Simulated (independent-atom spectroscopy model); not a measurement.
**X-ray fluorescence of Zr₃Al₃Ni₃H₂**

Material: Zr₃Al₃Ni₃H₂, density 6.024 g/cm³ (from a DFT-relaxed cell). Calculated with the Sherman equation for a thick sample under monochromatic light: primary fluorescence only, ideal detector. Only a fixed set of main lines is modelled (Kα, Kβ; from Sc Lℓ, Lη, Lα, Lβ1-4,6,15, Lγ1-3; from Gd Mα and Mβ, which are rough), and Siegbahn partners within 80 eV are merged at their weighted mean. Lines under 1 keV or 0.3 % are left out.

Conditions: 8.048 keV photons, incidence 45°, take-off 45° from the surface.

```
energy (keV)  assignment  relative intensity  depth (μm)
       1.487    Al Kα1,2                15.0        0.48
       1.792       Zr Lℓ                 2.9        0.60
       1.876       Zr Lη                 1.2        0.66
       2.042    Zr Lα1,2               100.0        0.81
       2.124      Zr Lβ1                50.8        0.88
       2.171      Zr Lβ6                0.72        0.93
       2.196    Zr Lβ3,4                13.6        0.96
       2.219   Zr Lβ2,15                 1.5        0.98
       2.304      Zr Lγ1                0.44        0.62
       2.503    Zr Lγ2,3                 1.3        0.61
```

The depth is the 1/e sampling depth of each line in this geometry.

No peak is listed for Ni, H: its lines are not excited, lie outside the range or fall under the cut.
